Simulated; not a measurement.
A relaxation computed with an electronic-structure code, from input to last step.

```yaml
crystal:
  lattice:
    - [-2.2200137315, 2.2200137315, 5.545246183]
    - [2.2200137315, -2.2200137315, 5.545246183]
    - [2.2200137315, 2.2200137315, -5.545246183]
  atoms:
    - { symbol: Ba, position: [0.0, 0.0, 0.0] }
    - { symbol: Ag, position: [0.75, 0.25, 0.5] }
    - { symbol: Ag, position: [0.25, 0.75, 0.5] }
    - { symbol: As, position: [0.3830408119, 0.3830408119, 0.0] }
    - { symbol: As, position: [0.6169591881, 0.6169591881, 0.0] }
basis:
  ecutwfc: 420
kpoints:
  mp_grid: { grid: [12, 12, 12] }
hamiltonian:
  xc: pbesol
scf:
  occupations: { method: gaussian, width: 0.1 }
output:
  forces: true
  stress: true
  eigenvalues: true
relax:
  adjacent_minimum: "off"
  f_tol: 0.01
  max_steps: 30
  cell: { stress_tol: 0.1, fix: [volume] }
```

```bash
dft run input.yaml --threads 1 --pin off --max-ram 2560MiB --backend cpu --events-out ev --progress --plain --runs-dir out
```

Theory: DFT PBEsol, scalar-relativistic, plane waves, PAW.

The volume is held at 0.97 times that of the relaxed cell.

Of 3 frames 2 are shown, positions in Å and forces in eV/Å; the SCF threshold varies from step to step. Steps run on the plane waves of an earlier cell, with a Pulay correction in the pressure. The basis is chosen afresh for the last frame, the zero of the energies, and at times for earlier ones too; energy and pressure can step there, also at an unchanged geometry. Where two frames share a geometry here, they differ by under 2 meV/atom and 0.3 GPa.

```xyz
5
Lattice="-2.2200 2.2200 5.5452 2.2200 -2.2200 5.5452 2.2200 2.2200 -5.5452" Properties=species:S:1:pos:R:3:forces:R:3 pbc="T T T" step=1 free_energy_over_end_meV_per_atom=0.05 pressure_GPa=2.25
Ba    0.0000    0.0000    0.0000    0.0000    0.0000    0.0000
Ag    0.0000    2.2200    2.7726    0.0000    0.0000    0.0000
Ag    2.2200    0.0000    2.7726    0.0000    0.0000    0.0000
As    0.0000    0.0000    4.2481    0.0000    0.0000    0.0453
As    0.0000    0.0000    6.8424    0.0000    0.0000   -0.0453
5
Lattice="-2.2191 2.2191 5.5500 2.2191 -2.2191 5.5500 2.2191 2.2191 -5.5500" Properties=species:S:1:pos:R:3:forces:R:3 pbc="T T T" step=3 free_energy_over_end_meV_per_atom=0.00 pressure_GPa=2.23
Ba    0.0000    0.0000    0.0000    0.0000    0.0000    0.0000
Ag    0.0000    2.2191    2.7750    0.0000    0.0000    0.0000
Ag    2.2191    0.0000    2.7750    0.0000    0.0000    0.0000
As    0.0000    0.0000    4.2561    0.0000    0.0000    0.0064
As    0.0000    0.0000    6.8440    0.0000    0.0000   -0.0064
```

Time and hardware: a run of the PBEsol fixed-volume relaxation behind this (5 atoms in its input) took 4.2 min (wall time) on one thread of Arm Neoverse N1, with a peak memory of 0.81 GiB. The host was shared, and the program was a development build.
